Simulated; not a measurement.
The relaxed structure here is a generated cell of GaAs: the first start was made by placing the elements on the sites of a structure type, and the end was not matched to a known phase here, so it may be hypothetical. Known forms of GaAs include space group No. 216.

The end point of a relaxation of GaAs. Space group P4/nmm (No. 129), AFLOW prototype AB_tP4_129_a_c (B10, as in PbO). Computed with PBEsol (plane waves to 420 eV, PAW, scalar-relativistic).

Space group P4/nmm, origin choice 1 (No. 129); a = 4.189 Å, b = 4.189 Å, c = 4.529 Å, α = 90.00°, β = 90.00°, γ = 90.00°

```json
[
 {"atom": "Ga", "site": "2b", "symmetry": "-4m2", "x": "0.5000", "y": "0.5000", "z": "0.5000"},
 {"atom": "As", "site": "2c", "symmetry": "4mm", "x": "0.5000", "y": "0.0000", "z": "0.1654"}
]
```

```json
{
  "volume_per_atom": "19.86 Å³",
  "band_gap": "zero (metallic)",
  "Density of states at the Fermi level": "about 0.24 states/eV/atom (0.05 eV Fermi–Dirac broadening, 11×11×10 k-mesh)",
  "shortest_distances": "As–Ga 2.58 Å; Ga–Ga 2.96 Å; As–As 3.32 Å",
  "k-mesh": "11×11×10"
}
```

Band energies at high-symmetry points (eV from the Fermi level; labels of this space group; no spin-orbit coupling), from −5 eV up to 1.1 eV:

| point | energies |
|---|---|
| Γ | -3.70 -3.70 -2.28 -1.09 0.79 0.79 |
| X | -4.93 -4.93 -2.51 -2.51 -1.80 -1.80 |
| M | -1.83 -1.83 -1.13 -1.13 |
| Z | -4.76 -2.42 -2.42 -1.72 -1.63 -1.59 -1.59 |
| R | -1.27 -1.27 -0.14 -0.14 0.28 0.28 |
| A | -4.38 -4.38 -4.04 -4.04 |

No spin polarisation in the result.

The run could not lose the symmetry of its start: the end is stationary, and may be a saddle point rather than a minimum.

It was reached from a disturbed copy of a P4/mmm (No. 123) cell (AFLOW prototype AB_tP2_123_a_d (L1_0, as in CuAu)), against which it lies -0.21 eV/atom.
